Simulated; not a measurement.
The relaxed structure here is a generated cell of GaSb: the first start was made by placing the elements on the sites of a structure type, and the end was not matched to a known phase here, so it may be hypothetical. Known forms of GaSb include space group No. 216.

The end point of a relaxation of GaSb. The numbers are results of PBE (plane waves to 420 eV, PAW, scalar-relativistic), not measurements.

```
CELL_PARAMETERS angstrom
      3.82936     0.00000     0.00000
      0.00000     3.82936     0.00000
      0.00000     0.00000     3.24624
ATOMIC_POSITIONS crystal
  Ga 0.00000 0.00000 0.50000
  Sb 0.50000 0.50000 0.00000
```

Find the space group and the Wyckoff positions (tolerance 0.01 Å).

Space group P4/mmm (No. 123); a = 3.8294 Å, b = 3.8294 Å, c = 3.2462 Å, α = 90.00°, β = 90.00°, γ = 90.00°

```tsv
atom	site	symmetry	x	y	z
Ga	1b	4/mmm	0.0000	0.0000	0.5000
Sb	1c	4/mmm	0.5000	0.5000	0.0000
```

Give the shortest distances between elements (the closest pairs, up to four, under 3.6 Å).

Ga–Sb 3.16 Å; Ga–Ga 3.25 Å; Sb–Sb 3.25 Å.

```yaml
volume_per_atom: 23.80 Å³
band_gap: no gap (metallic)
Density of states at the Fermi level: about 0.53 states/eV/atom (0.05 eV Fermi–Dirac broadening, 12×12×14 k-mesh)
```

No spin polarisation in the result.

The run could not lose the symmetry of its start: the end is stationary, and may be a saddle point rather than a minimum.
